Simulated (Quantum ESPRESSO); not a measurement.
ZrO₂, space group P4₂/nmc (No. 137):

```yaml
crystal:
  lattice:
    - [3.60017, 0.00000, 0.00000]
    - [0.00000, 3.60017, 0.00000]
    - [0.00000, 0.00000, 5.22516]
  atoms:
    - { symbol: Zr, position: [0.00000, 0.00000, 0.00000] }
    - { symbol: Zr, position: [0.50000, 0.50000, 0.50000] }
    - { symbol: O, position: [0.00000, 0.50000, 0.30943] }
    - { symbol: O, position: [0.00000, 0.50000, 0.80943] }
    - { symbol: O, position: [0.50000, 0.00000, 0.19057] }
    - { symbol: O, position: [0.50000, 0.00000, 0.69057] }
```
The cell was made here from a computed Materials Project entry: O3 and its equivalents moved by 0.04 Å along (0.00, 0.00, 1.00), space group kept. The parent is ZrO2 in P4₂/nmc. Stability against distortions was not tested. The run has no spin polarisation.

| site | Wyckoff letter | site symmetry |
|---|---|---|
| Zr | a | -4m2 |
| O | d | 2mm |

Cores are frozen. Against all-electron runs on small test molecules, this scheme's |Vzz| missed by −2 to +6 % on O. Zr had no test against all-electron runs.

Where does symmetry force the field gradient to vanish or to be axial, and what does PBE PAW (JTH datasets; density from pw.x of a modified build of Quantum ESPRESSO, gradients reconstructed from it by a script) give?


```json
[
 {"site": "Zr", "by symmetry": "axial, η = 0 (an axis of order 3 or more)", "Vzz (a.u.)": "0.768", "η_Q": "0.00"},
 {"site": "O", "by symmetry": "η is free", "Vzz (a.u.)": "0.107", "η_Q": "0.14"}
]
```
